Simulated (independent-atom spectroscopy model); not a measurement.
Electron backscattering and penetration of Ba₈Bi₄H₂O

Material: Ba₈Bi₄H₂O, density 5.938 g/cm³ (from a DFT-relaxed cell). Monte Carlo simulation with 6000 electron tracks, free-atom Dirac elastic cross sections and the Joy-Luo stopping power; no straggling, secondaries or channelling.

Beam tilt 45° from the normal.

```tsv
beam (keV)	backscatter coefficient	mean exit energy / beam energy	depth holding 99 % of tracks (nm)	median deposition depth (nm)	radius holding 90 % of exits (nm)
3	0.50	0.75	98	24	51
20	0.55	0.80	1600	430	860
50	0.56	0.81	6900	1900	3700
```

Run: 2.5 s of CPU time on 1 thread of Intel(R) Xeon(R) Processor @ 2.60GHz (shared host), peak memory 0.87 GiB.
